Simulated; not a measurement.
ZnO:
```
CELL_PARAMETERS angstrom
      3.24967     0.00000     0.00000
     -1.62483     2.81429     0.00000
      0.00000     0.00000     5.22208
ATOMIC_POSITIONS crystal
  Zn 0.66667 0.33333 0.49992
  Zn 0.33333 0.66667 0.99992
  O  0.66667 0.33333 0.88039
  O  0.33333 0.66667 0.38039
```

Relaxed with HSE06. Special points in fractions of this cell's reciprocal vectors: Γ (0.000, 0.000, 0.000); M (0.500, 0.000, 0.000); K (0.333, 0.333, 0.000); A (0.000, 0.000, 0.500); L (0.500, 0.000, 0.500); H (0.333, 0.333, 0.500).

Task: List the band energies nearest the valence-band maximum at these points for HSE06 (plane waves, PAW).

Result: In eV from the valence-band maximum; about four levels below and three above (degenerate sets whole), none deeper than 8.9 eV; points with the same levels are listed once.

```json
[
 {"k": "Γ", "below": "-0.84 -0.84 -0.07 0.00 0.00", "above": "2.50 7.22 10.30"},
 {"k": "M", "below": "-3.03 -2.36 -1.38 -0.88", "above": "7.79 8.69 9.43"},
 {"k": "K", "below": "-3.89 -3.89 -2.07 -2.07 -1.86", "above": "9.43 9.90 9.90"},
 {"k": "A", "below": "-0.42 -0.42 -0.42 -0.42", "above": "5.25 5.25 12.19 12.19"},
 {"k": "L", "below": "-1.59 -1.59 -1.43 -1.43", "above": "7.55 7.55 10.68 10.68"},
 {"k": "H", "below": "-2.94 -2.94 -1.27 -1.27", "above": "9.87 9.87 10.04 10.04"}
]
```

Space group P6_3mc (wurtzite). Symmetry was held in the HSE06 relaxation. The hybrid was solved on a coarse mesh, the path and, where they were found, the r²SCAN edge points; its band edges are the extreme levels among these.

Potentials: the earlier of the program's two PAW sets. The files were generated under PBE; for other functionals the program regenerates the frozen cores, and for LDA and PBEsol the local potential too.
